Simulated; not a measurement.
**HgF and its competing phases**

Level of theory: DFT PBE, scalar-relativistic, plane waves, PAW. Settings: cutoff 420 eV, Γ-centred meshes spaced at most about 0.3 Å⁻¹, and about 0.25 Å⁻¹ or finer for metals (2π included), Gaussian smearing. No spin polarisation.

The zero of energy is the elements' standard structures at the same level (F₂ as a molecule); no fitted shifts are applied. The references include crystalline Hg.

All energies are static (0 K, no zero-point motion). Weakly bound directions are ill-defined at this level, which has no dispersion term (I4/mmm), and this can change margins and order among such cells. Spin–orbit coupling, which can matter for Hg, is left out. In Pm-3m an odd number of electrons in the primitive cell allows no gap without spin; a larger cell or a magnetic state could open one.

The competitors are the elements and 3 reference phases of this chemical system (from databases or known types: Hg3F, HgF, HgF2), relaxed at the same level; other known phases may be missing.

The candidate was reached from: YbIr type (Pm-3m).

```cif
data_structure
_symmetry_space_group_name_H-M 'Pm-3m'
_symmetry_Int_Tables_number 221
_cell_length_a 3.2034
_cell_length_b 3.2034
_cell_length_c 3.2034
_cell_angle_alpha 90.000
_cell_angle_beta 90.000
_cell_angle_gamma 90.000
_cell_volume 32.87
loop_
_atom_site_label
_atom_site_type_symbol
_atom_site_symmetry_multiplicity
_atom_site_Wyckoff_symbol
_atom_site_fract_x
_atom_site_fract_y
_atom_site_fract_z
_atom_site_occupancy
Hg1 Hg 1 b 0.50000 0.50000 0.50000 1
F1 F 1 a 0.00000 0.00000 0.00000 1
```

Q: Is it stable, and against what?

A: Not the lowest form: another structure of the same formula lies lower. Its formation energy is -0.776 eV/atom. The lowest competing phase at this composition is this:

```csv
phase,space group,source,share of atoms,ΔE_f (eV/atom)
HgF,I4/mmm (No. 139),COD,1.0000,-1.206
```

The candidate lies 0.43 eV/atom above this phase. The candidate matches no cell in the subsets of the Crystallography Open Database and the Materials Project at hand. The margin is far too high for a likely synthesis. It has the caesium chloride type.
